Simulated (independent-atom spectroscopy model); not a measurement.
# Ho₄C₇: microprobe k-ratios

Material: Ho₄C₇, density 7.952 g/cm³ (from a DFT-relaxed cell). Simulated microprobe data: single-scattering Monte Carlo (8000 tracks, Dirac elastic cross sections, Joy-Luo stopping), k-ratios against notional pure-element standards, absorption on the way out, no fluorescence or Coster-Kronig feeding. H to Be give no line. Absorption of lines under 1 keV comes from tables that are poor there, so their k-ratios are uncertain by tens of per cent; lines near an edge of the matrix are ill-defined too.

Input settings:

```yaml
task: "epma"
elements: ["Ho", "C"]
counts: [4, 7]
density: 7.952   # g/cm^3
beam_energy: 15.0   # keV
take_off_angle: 52.5   # deg
```

Beam 15 keV at normal incidence, take-off angle 52.5°.

```csv
line,mass share (%),k-ratio,k / mass fraction,escaping fraction,mean depth (nm)
Ho Lα,88.7,0.815,0.92,0.97,160
C Kα,11.3,0.0531,0.47,0.16,250
```

Run: 0.60 s of CPU time on 1 thread of Intel(R) Xeon(R) Processor @ 2.60GHz (shared host), peak memory 0.87 GiB. The time includes the standards where they had not yet been cached.
